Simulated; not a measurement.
SiS2 (Ibam), relaxed with PBE (plane waves, PAW): a = 6.372 Å, b = 11.105 Å, c = 5.592 Å, α = β = γ = 90.00°.

```
Quantity        Value
--------------  -----
gap (eV)         3.09
ΔH_f (eV/atom)  -0.68
```

**Question.** The same phase is relaxed and computed with r²SCAN in the same code. What are the cell and these values now?

**Answer.** a = 5.8000 Å, b = 9.9056 Å, c = 5.5451 Å, α = 90.00°, β = 90.00°, γ = 90.00°.

- gap (eV): 3.30
- ΔH_f (eV/atom): -0.76

Relaxed far from the usual cell of the phase: SiS2, Ibam (Si on 4a, S on 8j) with PBE. Weakly bound layers, chains or molecules computed without a dispersion correction, so cells and soft constants are ill determined: SiS2, Ibam (Si on 4a, S on 8j) with PBE; SiS2, Ibam (Si on 4a, S on 8j) with r²SCAN. All cells were relaxed under the symmetry of their starts (and spin orders); stability against distortions was not tested throughout.

Potentials: the later of the program's two PAW sets.

The program is a plane-wave DFT code.

Formation energies count from the lowest solids of the elements computed at the same level, not from gases.
